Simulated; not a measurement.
Sn₄As₃:
```
CELL_PARAMETERS angstrom
      2.05318     1.18540    12.17284
     -2.05318     1.18540    12.17284
      0.00000    -2.37081    12.17284
ATOMIC_POSITIONS crystal
  Sn 0.63525 0.63525 0.63525
  Sn 0.36475 0.36475 0.36475
  Sn 0.78916 0.78916 0.78916
  Sn 0.21084 0.21084 0.21084
  As 0.07012 0.07012 0.07012
  As 0.92988 0.92988 0.92988
  As 0.50000 0.50000 0.50000
```

Relaxed with r²SCAN. Special points in fractions of this cell's reciprocal vectors: Γ (0.000, 0.000, 0.000); T (0.500, 0.500, 0.500); H2 (0.827, 0.173, 0.500); H0 (0.500, -0.173, 0.173); L (0.500, 0.000, 0.000); S0 (0.336, -0.336, 0.000); S2 (0.664, 0.000, 0.336); F (0.500, 0.000, 0.500).

### Question
List the band energies nearest the Fermi level at these points for DFT-r²SCAN with PAW potentials.

### Answer
In eV from the Fermi level; about four levels below and three above (degenerate sets whole), none deeper than 8.9 eV; points with the same levels are listed once.

| k | below | above |
|---|---|---|
| Γ | -1.08 -1.08 -0.15 -0.06 | 0.77 1.36 1.36 |
| T | -1.18 -1.18 -1.09 -1.09 | 0.54 0.75 1.65 1.65 |
| H2 | -2.47 -2.30 -1.11 -1.09 | 1.22 1.27 2.60 |
| L | -2.86 -2.40 -2.36 -1.80 | 0.27 0.38 1.00 |
| S0 | -2.70 -2.15 -1.35 -0.75 | 0.81 1.92 1.93 |
| F | -2.18 -1.96 -1.16 -0.89 | 0.14 1.82 2.06 |

Space group R-3m. The workflow started from a Materials Project entry (that database holds measured and hypothetical structures alike); the Crystallography Open Database files this formula in space group No. 166, but the cells were not matched. Its standing as an ambient phase is unchecked. The r²SCAN relaxation kept the symmetry of its start; its stability against distortions is not shown here. Scalar-relativistic: spin–orbit coupling is off unless named, which matters more the heavier the elements.

Potentials: the earlier of the program's two PAW sets. The files were generated under PBE; for other functionals the program regenerates the frozen cores, and for LDA and PBEsol the local potential too.
